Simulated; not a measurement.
TlF built on the zincblende prototype, relaxed with r2SCAN, was run in a PAW code under altered settings. All numbers are computed, without spin polarisation but where a row says otherwise.

```
CELL_PARAMETERS angstrom
0.00000 3.01289 3.01289
3.01289 0.00000 3.01289
3.01289 3.01289 0.00000
ATOMIC_POSITIONS crystal
Tl 0.00000 0.00000 0.00000
F 0.25000 0.25000 0.25000
```

The base run's other keys:
```yaml
kpoints:
  mp_grid: { grid: [4, 4, 4] }
hamiltonian:
  xc: hse06
scf:
  occupations: { method: fixed }
  n_extra_bands: 4
```

It takes 11 iterations with 1067 plane waves at 420 eV and 8 k points, and leaves a mean stress of +1.26 GPa. The gap over this mesh is 3.935 eV.

Outcomes, with energy and stress as changes against the base:
```csv
setting,outcome,ΔF (meV/atom),Δ mean stress (GPa),gap on the mesh (eV),iterations
"PBE hybrid, exx coeff 0.3, omega 0.2078 1/Å",converged,–,-0.1,4.118,12
"PBE hybrid, exx coeff 0.75, omega 0.3 1/Å",converged,–,-0.7,5.077,18
"scf.exx.q_mesh: [5, 5, 5]",refused,–,–,–,–
scf.exx.ecutfock_ratio: 2,converged,+0.9,0.0,3.935,13
hamiltonian.dispersion: d4,"converged, warned",-209,+4.9,3.935,11
scf.mixing.preconditioner: kerker,converged,0.0,0.0,3.935,14
```
A dash marks a value that wasn't obtained or can't be compared. Stress is positive in compression.

- PBE hybrid, exx coeff 0.3, omega 0.2078 1/Å. That is 30 % exact exchange, screened with ω = 0.2078 1/Å, against HSE06's 25 % screened at 0.208 1/Å. The mean stress moves by -0.1 GPa and the gap on the mesh by +0.183 eV (to 4.118). Totals of different functionals aren't comparable.
- PBE hybrid, exx coeff 0.75, omega 0.3 1/Å. That is 75 % exact exchange, screened with ω = 0.3 1/Å, against HSE06's 25 % screened at 0.208 1/Å. The mean stress moves by -0.7 GPa and the gap on the mesh by +1.142 eV (to 5.077). Totals of different functionals aren't comparable.
- scf.exx.q_mesh: [5, 5, 5]. The input is refused before any iteration. Error: invalid value for `scf.exx.q_mesh`: must divide elementwise kpoints.mp_grid.grid
- hamiltonian.dispersion: d4. The free energy moves by -209 meV an atom, the mean stress by +4.9 GPa and the gap on the mesh by 0.000 eV (to 3.935). A pairwise correction adds to energy, forces and stress and leaves the bands alone. Warned: dispersion switch in reach.

Within 1 meV an atom, 0.1 GPa and 0.005 eV of the base stay: scf.exx.ecutfock_ratio: 2; scf.mixing.preconditioner: kerker.

Spin-orbit coupling is left out; in compounds of Pb, Bi, Tl or Hg it can lower a gap by up to about 1 eV, split its edges or invert the bands.

The stress of a hybrid is loosely converged in these runs.

The meshes of the hybrids are coarse, so their gaps aren't converged to the digits shown.

Cost: 6 of the runs behind this (inputs of 2 atoms) took 13 to 16 s of wall time each (median 13 s), on 4 threads (processor not recorded). Among them: HSE06 single point, 13 s. Launch command: `dft run input.yaml --threads 4 --pin off --max-ram 3686MiB --backend cpu --events-out ev --progress --plain --runs-dir out`. The program was a development build.
